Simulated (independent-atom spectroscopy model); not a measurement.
Model calculation of the angle-resolved photoelectron peak ratio of a uniform film on a substrate, with effective attenuation lengths from TPP-2M inelastic mean free paths (nominal band gaps) corrected for elastic scattering by the single-scattering albedo, Dirac-Hartree-Slater cross sections, magic-angle geometry in the dipole approximation. Angles are from the surface normal. Film Ga₂O₃ (5.41 g/cm³) on InP (4.81 g/cm³), photon energy 1253.6 eV, peaks O 1s (film) and In 3d5/2 (substrate).

Attenuation lengths: 1.25 nm for the film peak in the film, 1.37 nm for the substrate peak in the film and 1.61 nm in the substrate.

Question: The model is R = R∞·[1 − exp(−d/(L_f cos θ))]/exp(−d/(L_s cos θ)), with L_f and L_s the lengths of the film and substrate peaks in the film, and R∞ = 0.4457 the ratio of the two bulk signals. How thick is the film?

| emission angle (°) | film/substrate ratio |
| --- | --- |
| 0 | 26.2 |
| 10 | 27.9 |
| 20 | 34.1 |
| 30 | 49.6 |
| 40 | 92.0 |
| 45 | 144 |
| 50 | 256 |

Answer: d = 5.6 nm. At normal emission 1 − exp(−d/L_f) = 0.989 and exp(−d/L_s) = 0.0168, which gives R ≈ 26.2.
